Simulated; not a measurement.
A starting guess for C as stacked γ-graphyne sheets:

```xyz
24
Lattice="6.8900 0.0000 0.0000 -3.4450 5.9669 0.0000 0.0000 0.0000 6.8000" Properties=species:S:1:pos:R:3 pbc="T T T"
C      1.4300     3.9779     5.1000
C      2.8350     3.9779     5.1000
C      0.7150     5.2164     5.1000
C      4.8625     0.4662     5.1000
C     -0.7150     5.2164     5.1000
C      2.0275     0.4662     5.1000
C     -1.4300     3.9779     5.1000
C      4.0550     3.9779     5.1000
C     -0.7150     2.7395     5.1000
C      5.4725     1.5228     5.1000
C      0.7150     2.7395     5.1000
C      1.4175     1.5228     5.1000
C      4.8750     1.9890     1.7000
C     -0.6100     1.9890     1.7000
C      4.1600     3.2274     1.7000
C     -2.0275     4.4442     1.7000
C      2.7300     3.2274     1.7000
C      2.0275     4.4442     1.7000
C      2.0150     1.9890     1.7000
C      0.6100     1.9890     1.7000
C      2.7300     0.7506     1.7000
C     -1.4175     5.5007     1.7000
C      4.1600     0.7506     1.7000
C      1.4175     5.5007     1.7000
```

Question: What pressure and largest force component does PBE+D3(BJ) in a plane-wave PAW code find here?

Answer: -1.3 GPa and 0.33 eV/Å.

Question: Cell and atoms are relaxed under the start's symmetry. What changes?

Answer: The volume shrinks by 1.8 % and the energy changes by -1 meV/atom; space group P6_3/mmc. Structure at the end of this first relaxation, on a coarse k-mesh:
```xyz
24
Lattice="6.8740 0.0000 0.0000 -3.4370 5.9531 0.0000 0.0000 0.0000 6.7079" Properties=species:S:1:pos:R:3 pbc="T T T"
C      1.4211     3.9683     5.0310
C      2.8271     3.9684     5.0310
C      0.7101     5.1997     5.0310
C      4.8503     0.4642     5.0310
C     -0.7101     5.1997     5.0310
C      2.0237     0.4642     5.0310
C     -1.4211     3.9683     5.0310
C      4.0469     3.9684     5.0310
C     -0.7110     2.7383     5.0310
C      5.4602     1.5205     5.0310
C      0.7110     2.7383     5.0310
C      1.4138     1.5205     5.0310
C      4.8581     1.9848     1.6770
C     -0.6099     1.9847     1.6770
C      4.1480     3.2148     1.6770
C     -2.0232     4.4326     1.6770
C      2.7261     3.2148     1.6770
C      2.0232     4.4326     1.6770
C      2.0159     1.9848     1.6770
C      0.6099     1.9847     1.6770
C      2.7269     0.7534     1.6770
C     -1.4133     5.4889     1.6770
C      4.1472     0.7534     1.6770
C      1.4133     5.4889     1.6770
```

The start of the workflow was typed in or built on a structure type. It is not graphite: each sheet consists of carbon hexagons joined by acetylenic links, and the stacking of the two sheets is hypothetical. Symmetry was held in the PBE+D3(BJ) relaxation; its stability against distortions is not shown here.

Potentials: the later of the program's two PAW sets.
